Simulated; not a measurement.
**Polymorphs of Tm2Te**

All numbers below come from an electronic-structure code, DFT PBE, scalar-relativistic, plane waves, PAW, and for the lanthanide a 4f-in-core norm-conserving potential. All cells share a 690 eV cutoff and Γ-centred k meshes spaced at most about 0.3 Å⁻¹ (about 0.25 or finer for metals, 2π included). No spin polarisation.

The zero of energy is the elements' standard structures at the same level; no fitted shifts are applied.

These are static total energies at zero pressure. Larger cells and other orderings weren't all tried, so the list isn't exhaustive. These runs have no spin–orbit coupling, which can matter for Te. The reference form of Te is held partly by dispersion forces, which this level lacks.

Invented guesses were relaxed alike, and ends that match in structure were merged. ΔE counts from the first row. Coordination counts Te atoms around Tm (those within 1.25 times the shortest such distance or 1.15 times the sum of covalent radii, 1.27 where that leaves under three; a slash parts the counts of unlike sites). The ends were matched against large subsets of the Crystallography Open Database and the Materials Project, so a missing match doesn't prove that a structure is unreported.

| # | reached from | type and space group | atoms | Å³/atom | coordination | ΔE (meV/atom) | gap on mesh (eV) | in databases |
| --- | --- | --- | --- | --- | --- | --- | --- | --- |
| 1 | Ta2Se type (P4/nmm) | P4/nmm (No. 129) | 6 | 29.3 | Tm 1/5 | 0 | 0.00 | no match |
| 2 | VCl2 type (P-3m1) | anti-cadmium iodide, P-3m1 (No. 164) | 3 | 30.2 | Tm 3 | 72 | 0.00 | no match |
| 3 | Pr2Y type (R-3m) | anti-cadmium chloride, R-3m (No. 166) | 3 | 30.1 | Tm 3 | 105 | 0.00 | no match |

The lowest: Space group P4/nmm (No. 129), tetragonal, a = 4.181 Å, c = 10.056 Å. Tm on its first site has 4 Te at 3.09 Å, 1 Te at 3.28 Å, 5 Tm at 3.68–3.69 Å and 4 Tm at 4.18 Å; around Tm on its second site lie 1 Te at 3.08 Å, 4 Tm at 3.32 Å and 5 Tm at 3.68–3.69 Å; Te has 5 Tm at 3.08–3.09 Å and 1 Tm at 3.28 Å. Its energy over the elements is −0.78 eV/atom. It lies below the elements, which doesn't yet make it stable against other compounds or structures. An observed structure of this formula, if there is one, may be missing.

```
CELL_PARAMETERS angstrom
4.18122 0.00000 0.00000
0.00000 4.18122 0.00000
0.00000 0.00000 10.05568
ATOMIC_POSITIONS crystal
Tm 0.50000 0.00000 0.70777
Tm 0.00000 0.50000 0.29223
Tm 0.50000 0.00000 0.07501
Tm 0.00000 0.50000 0.92499
Te 0.50000 0.00000 0.38164
Te 0.00000 0.50000 0.61836
```

The second: Space group P-3m1 (No. 164), trigonal, a = 3.927 Å, c = 6.793 Å. Tm is surrounded by 3 Te at 3.04 Å, 3 Tm at 3.55 Å and 6 Tm at 3.93 Å; Te has 6 Tm at 3.04 Å. Counting Te atoms around Tm, the first has Tm 1/5 and the second has Tm 3. Cells relaxed within their symmetry can be saddle points.

```
Tm Te
1.0
     3.92664    0.00000    0.00000
    -1.96332    3.40057    0.00000
     0.00000    0.00000    6.79262
Tm Te
2 1
Direct
  0.33333 0.66667 0.29925
  0.66667 0.33333 0.70075
  0.00000 0.00000 0.00000
```

Some candidate types were left out of the draw beforehand, so a known form may be missing.

The lanthanide is trivalent by construction, without f bands, f moments or other valences. The reference runs of the other elements, and any phases without the lanthanide, used 420 eV, which shifts energies against them by under 10 meV/atom. The lanthanide's reference is the lowest of its hcp, dhcp and fcc cells.
